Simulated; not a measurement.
GeSb₂Te₄:
```xyz
7
Lattice="2.1310 1.2304 13.8711 -2.1310 1.2304 13.8711 0.0000 -2.4607 13.8711" Properties=species:S:1:pos:R:3 pbc="T T T"
Ge     0.0000     0.0000     0.0000
Sb     0.0000     0.0000    17.5596
Sb     0.0000     0.0000    24.0537
Te     0.0000     0.0000     5.3876
Te     0.0000     0.0000    36.2256
Te     0.0000     0.0000    12.1912
Te     0.0000     0.0000    29.4221
```

Relaxed with r²SCAN+D4. Special points in fractions of this cell's reciprocal vectors: Γ (0.000, 0.000, 0.000); T (0.500, 0.500, 0.500); H2 (0.828, 0.172, 0.500); H0 (0.500, -0.172, 0.172); L (0.500, 0.000, 0.000); S0 (0.336, -0.336, 0.000); S2 (0.664, 0.000, 0.336); F (0.500, 0.000, 0.500).

Question: List the band energies nearest the valence-band maximum at these points for the unnamed program at the r²SCAN+D4 level (PAW).

Answer: In eV from the valence-band maximum; about four levels below and three above (degenerate sets whole), none deeper than 8.9 eV; points with the same levels are listed once.

```tsv
k	below	above
Γ	-1.46 -1.46 -0.73 -0.19	0.60 0.60 0.75
T	-1.38 -1.38 -1.17 0.00	0.43 0.43 0.58
H2	-2.75 -1.44 -1.18 -0.83	1.11 1.59 1.61
L	-1.83 -1.72 -1.66 -0.96	0.72 1.22 1.30
S0	-2.68 -1.53 -1.09 -0.89	1.22 1.29 1.98
F	-2.49 -2.03 -1.46 -0.66	0.61 0.88 1.93
```

Space group R-3m. The r²SCAN+D4 relaxation kept the symmetry of its start. Scalar-relativistic: spin–orbit coupling is off unless named, which matters more the heavier the elements.

Potentials: the later of the program's two PAW sets.
